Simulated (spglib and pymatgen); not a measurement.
```cif
data_HBaGaSn
_chemical_formula_sum 'Ba1 Ga1 Sn1 H1'
_space_group_name_H-M_alt 'P3m1'
_space_group_IT_number 156
_space_group_name_Hall 'P 3 -2"'
_cell_length_a 4.60934
_cell_length_b 4.60934
_cell_length_c 5.39808
_cell_angle_alpha 90.000
_cell_angle_beta 90.000
_cell_angle_gamma 120.000
loop_
_atom_site_label
_atom_site_type_symbol
_atom_site_symmetry_multiplicity
_atom_site_Wyckoff_symbol
_atom_site_fract_x
_atom_site_fract_y
_atom_site_fract_z
_atom_site_occupancy
Ba1 Ba 1 b 0.33333 0.66667 0.99985 1
Ga1 Ga 1 a 0.00000 0.00000 0.41329 1
Sn1 Sn 1 c 0.66667 0.33333 0.54075 1
H1 H 1 a 0.00000 0.00000 0.08981 1
```

Q: How many optical modes are there at Γ, of which symmetry, and which show in IR and Raman spectra?

A: Point group 3m, 4 atoms in the primitive cell, 12 modes. Γ = 4A1 + 4E. Acoustic: A1 + E. IR active: 3A1 + 3E. Raman active: 3A1 + 3E. Silent: none. (Labels as in phonopy's character tables, standard setting.)

Q: Can this crystal be polar, piezoelectric or chiral, and how many independent tensor components has it?

A: 
| Property | Result |
|---|---|
| Point group | 3m |
| Centre of inversion | no |
| Chiral (Sohncke) group | no |
| Spontaneous polarisation | allowed, components z |
| Dielectric tensor | 2 independent; non-zero ε11, ε22, ε33 |
| Piezoelectric tensor | 4 independent; non-zero d15, d16, d21, d22, d24, d31, d32, d33 |
| Elastic tensor | 6 independent; non-zero C11, C12, C13, C14, C22, C23, C24, C33, C44, C55, C56, C66 |

(Cartesian frame: a along x, b in the xy plane; Voigt indices.)

Coordinates from mp-1018094 of the Materials Project (computed, not measured). Analysis: spglib and pymatgen, 0.01 Å.
